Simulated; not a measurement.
Li:
```yaml
crystal:
  lattice:
    - [1.52802, 0.88220, 7.49974]
    - [-1.52802, 0.88220, 7.49974]
    - [0.00000, -1.76441, 7.49974]
  atoms:
    - { symbol: Li, position: [0.77775, 0.77775, 0.77775] }
    - { symbol: Li, position: [0.22225, 0.22225, 0.22225] }
    - { symbol: Li, position: [0.00000, 0.00000, 0.00000] }
```

Relaxed with PBEsol.

Decompose the optical modes at the zone centre into irreducible representations, and say which are infrared and Raman allowed.

Point group -3m: Γ_opt = A1g + A2u + Eg + Eu. Infrared: A2u, Eu. Raman: A1g, Eg.

Assign frequencies (DFPT, PBEsol (plane waves, PAW)).

Eg 105, Eu 107, A1g 282, A2u 282 cm⁻¹.

Space group R-3m (9R (Sm type)). The first step of the workflow began from a Materials Project structure, measured or hypothetical; the Crystallography Open Database files this formula in space group No. 166, but the cells were not matched. It is not the phase usual at ambient conditions (space group No. 229). The PBEsol relaxation kept the symmetry of its start; whether a distortion lowers the energy is not shown. As this level gives no gap, phonon frequencies hold no LO–TO term and depend on the k-mesh and smearing (Fermi–Dirac, 0.1 eV here).

Potentials: the earlier of the program's two PAW sets. The files were generated under PBE; for other functionals the program regenerates the frozen cores, and for LDA and PBEsol the local potential too.
